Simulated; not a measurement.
Data:

SiO2:
```
CELL_PARAMETERS angstrom
      2.82140     0.00000     0.00000
      0.00000     2.82140     0.00000
      0.00000     0.00000     8.58835
ATOMIC_POSITIONS crystal
  Si 0.00000 0.00000 0.00000
  Si 0.50000 0.50000 0.50000
  O  0.00000 0.50000 0.09939
  O  0.00000 0.50000 0.59939
  O  0.50000 0.00000 0.40061
  O  0.50000 0.00000 0.90061
```

This is the PBEsol-relaxed structure.

Question: All from PBEsol (plane waves, PAW), unless another level is named. Predict the electronic dielectric constant ε∞ (DFPT).

Answer: 2.89 (xx = yy), 2.36 (zz).

Question: Next, the static dielectric constant ε0 (ions relaxed, cell fixed)?

Answer: 6.26 (xx = yy), 2.90 (zz).

Question: And the Born charges (a third of the trace)?

Answer: Si +3.12, O -1.56 e.

Space group P4_2/nmc. A made-up cell: these elements were put on the sites of a structure type; neither database checked (COD, Materials Project) lists it. It is not the phase usual at ambient conditions (space group No. 92, 152, 154). Symmetry was held in the PBEsol relaxation; of distortions, only those at the zone centre were tested.

Potentials: the later of the program's two PAW sets.
